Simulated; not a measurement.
A structure of ScF$_{3}$ relaxed with PBEsol (plane waves to 420 eV, PAW, scalar-relativistic); single points at other levels follow on the same geometry (PAW; HSE06 at 420 eV on a 6×6×6 k-mesh; no spin-orbit coupling). Space group Pm-3m (No. 221).

```
CELL_PARAMETERS angstrom
      4.02033     0.00000     0.00000
      0.00000     4.02033     0.00000
      0.00000     0.00000     4.02033
ATOMIC_POSITIONS crystal
  Sc 0.00000 0.00000 0.00000
  F  0.50000 0.00000 0.00000
  F  0.00000 0.50000 0.00000
  F  0.00000 0.00000 0.50000
```

```tsv
level	gap (eV)	kind	conduction minimum
PBEsol	6.26	indirect	Γ
HSE06	…	–	…
```

Q: Complete the blanks.

A: 
- HSE06, gap (eV): 8.84
- HSE06, conduction minimum: Γ

HSE06 gaps come from a coarse mesh plus a few chosen points, so they may be too large. No spin polarisation in the result.

The run could not lose the symmetry of its start; a randomly shaken copy of 4 atoms returns to this structure.
